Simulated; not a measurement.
## Energy ranking of SrMg₄ structures

All numbers below come from DFT PBE, scalar-relativistic, plane waves, PAW. All cells share a 420 eV cutoff and Γ-centred k meshes spaced at most about 0.3 Å⁻¹ (about 0.25 or finer for metals, 2π included). No spin polarisation.

The zero of energy is the elements' standard structures at the same level; no fitted shifts are applied.

These are static total energies at zero pressure. Larger cells and other orderings weren't all tried, so the list isn't exhaustive.

Invented guesses were relaxed alike, and ends that match in structure were merged. ΔE counts from the first row. Coordination counts all near atoms (those within 1.25 times the shortest distance at each site; a plus sign parts nearer from farther groups; a slash parts the counts of unlike sites).

| # | reached from | type and space group | atoms | Å³/atom | coordination | ΔE (meV/atom) | gap on mesh (eV) |
| --- | --- | --- | --- | --- | --- | --- | --- |
| 1 | random cell | I4/mmm (No. 139) | 5 | 28.4 | Sr 8+8, Mg 9 | 0 | 0.00 |
| 2 | SrGa4 type (I4/mmm) | I4/mmm (No. 139) | 5 | 30.0 | Sr 8+8, Mg 8/5+4 | 24 | 0.00 |
| 3 | Co4H type (P-3m1) | P-3m1 (No. 164) | 5 | 28.5 | Sr 12, Mg 12 | 145 | 0.00 |

The lowest: Space group I4/mmm (No. 139), tetragonal, a = 7.250 Å, c = 5.411 Å. Around Sr lie 8 Mg at 3.48 Å and 8 Mg at 3.90 Å; Mg is surrounded by 1 Mg at 2.87 Å, 2 Mg at 3.10 Å, 4 Mg at 3.38 Å, 2 Sr at 3.48 Å and 2 Sr at 3.90 Å. Its energy over the elements is 0.00 eV/atom. The formation energy is too near zero to say whether this cell lies below the elements. The Crystallography Open Database (COD) lists this formula in space group No. 194, and no cell compared here matches those entries.

```
Sr Mg
1.0
    -3.62523    3.62523    2.70561
     3.62523   -3.62523    2.70561
     3.62523    3.62523   -2.70561
Sr Mg
1 4
Cartesian
  0.0000 0.0000 0.0000
  1.4360 3.6252 0.0000
  2.1893 0.0000 2.7056
  3.6252 1.4360 0.0000
  0.0000 2.1893 2.7056
```

The second: Space group I4/mmm (No. 139), tetragonal, a = 4.680 Å, c = 13.703 Å. Around Sr lie 8 Mg at 3.62 Å and 8 Mg at 4.15 Å; Mg on a site of symmetry 4mm has 5 Mg at 2.95–3.05 Å and 4 Sr at 3.62 Å; Mg on a site of symmetry -4m2 has 4 Mg at 3.05 Å, 4 Mg at 3.31 Å and 4 Sr at 4.15 Å. Counting all near atoms, the first has Sr 8+8, Mg 9 and the second has Sr 8+8, Mg 8/5+4. Cells relaxed within their symmetry can be saddle points.

```
CELL_PARAMETERS angstrom
-2.34012 2.34012 6.85172
2.34012 -2.34012 6.85172
2.34012 2.34012 -6.85172
ATOMIC_POSITIONS crystal
Sr 0.00000 0.00000 0.00000
Mg 0.39245 0.39245 0.00000
Mg 0.60755 0.60755 0.00000
Mg 0.75000 0.25000 0.50000
Mg 0.25000 0.75000 0.50000
```

Some types were kept out of the candidates beforehand, so the set may lack a known form.
